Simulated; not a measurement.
Is this Zn2Pd structure stable?

The cell was found from a structure generator's guess, not taken from experiment.

Computed with DFT PBE, scalar-relativistic, plane waves, PAW. The final run on the 3-atom cell used 420 eV, a Γ-centred 12×12×16 mesh, 0.10 eV smearing and no spin polarisation.

```cif
data_structure
_symmetry_space_group_name_H-M 'P6/mmm'
_symmetry_Int_Tables_number 191
_cell_length_a 4.2614
_cell_length_b 4.2614
_cell_length_c 2.7612
_cell_angle_alpha 90.000
_cell_angle_beta 90.000
_cell_angle_gamma 120.000
_cell_volume 43.42
loop_
_atom_site_label
_atom_site_type_symbol
_atom_site_symmetry_multiplicity
_atom_site_Wyckoff_symbol
_atom_site_fract_x
_atom_site_fract_y
_atom_site_fract_z
_atom_site_occupancy
Zn1 Zn 2 c 0.33333 0.66667 0.00000 1
Pd1 Pd 1 b 0.00000 0.00000 0.50000 1
```

Energies over the elements count from the elements' standard structures at the same level, with no fitted energy shifts.

Question: These tests were run: energy against the elements; phonons on a 2×2×4 q mesh. What do they show?

Answer:

```csv
test,result
energy against the elements,−0.36 eV/atom
phonons on a 2×2×4 q mesh,imaginary modes down to 44i cm⁻¹
```

It fails one test: phonons on a 2×2×4 q mesh. So it isn't even a local minimum.

The run for the phonons used a 12×12×16 k mesh and Fermi–Dirac smearing of 0.15 eV.

Wall times, where recorded: PBE single point (2 runs, 3 atoms), 2.4 to 7.7 s each; PBE cell relaxation (3 atoms), 26 s; PBE phonon run, 32 min. They ran on one thread of Arm Neoverse V2. Launch command: `dft run input.yaml --threads 1 --pin off --max-ram 3072MiB --backend cpu --events-out ev --progress --plain --runs-dir out`. This isn't a like-for-like benchmark. The hosts were shared, so the times are rough. The program was a development build.
